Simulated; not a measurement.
In plane-wave PAW r²SCAN+D4, Ce in a very slightly distorted fcc (Cu type) structure (run as Immm) relaxes to the volume of a cubic cell with a = 4.638 Å. Ce has 12 nearest neighbours from 3.28 Å (cuboctahedral).

Electronic character: metallic (no gap).

The cell was relaxed with r²SCAN+D4 under the symmetry of its start. The run is not spin-polarised. The volume lies well below that of γ-Ce, the fcc phase at room temperature, whose 4f electrons carry local moments. A run without spin polarisation can't describe such moments, so this state is closer in kind to the collapsed α phase. No magnetic state was tried, and the functional may add its own error. The 4f shell is in the valence. No Hubbard U is applied. The pairwise dispersion correction was not fitted to metals. Scalar-relativistic: spin–orbit coupling is off unless named, which matters more the heavier the elements.

Potentials: the later of the program's two PAW sets.
